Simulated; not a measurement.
# V₃S and its competing phases

Method: DFT PBE, scalar-relativistic, plane waves, PAW. Settings: cutoff 420 eV, Γ-centred meshes spaced at most about 0.3 Å⁻¹, and about 0.25 Å⁻¹ or finer for metals (2π included), Gaussian smearing. No spin polarisation.

The zero of energy is the elements' standard structures at the same level; no fitted shifts are applied.

Temperature and zero-point effects are left out. In Im-3m an odd number of electrons in the primitive cell allows no gap without spin; a larger cell or a magnetic state could open one. No Hubbard U is applied to the 3d shell of V. The reference form of S is held partly by dispersion forces, which this level lacks.

The competitors are the elements and 6 reference phases of this chemical system (from databases or known types: V3S, V3S4, V5S4, VS, VS2, VS4), relaxed at the same level; some compounds that the Crystallography Open Database lists (V5S8) aren't among them, so the margin is a lower bound.

The candidate was reached from: random cell.

```cif
data_structure
_symmetry_space_group_name_H-M 'Im-3m'
_symmetry_Int_Tables_number 229
_cell_length_a 4.8578
_cell_length_b 4.8578
_cell_length_c 4.8578
_cell_angle_alpha 90.000
_cell_angle_beta 90.000
_cell_angle_gamma 90.000
_cell_volume 114.64
loop_
_atom_site_label
_atom_site_type_symbol
_atom_site_symmetry_multiplicity
_atom_site_Wyckoff_symbol
_atom_site_fract_x
_atom_site_fract_y
_atom_site_fract_z
_atom_site_occupancy
V1 V 6 b 0.50000 0.00000 0.00000 1
S1 S 2 a 0.00000 0.00000 0.00000 1
```

Task: Where does it stand against these competitors?

Result: Not the lowest form: another structure of the same formula lies lower. Its formation energy is 0.362 eV/atom. The lowest competing phase at this composition is this:

```tsv
phase	space group	source	share of atoms	ΔE_f (eV/atom)
V3S	P4_2/nbc (No. 133)	Materials Project	1.0000	-0.557
```

The candidate lies 0.92 eV/atom above this phase. Its margin to the true hull is at least that. The candidate matches no cell in the subsets of the Crystallography Open Database and the Materials Project at hand. The margin is far too high for a likely synthesis. The Crystallography Open Database lists this formula in another space group (No. 121).
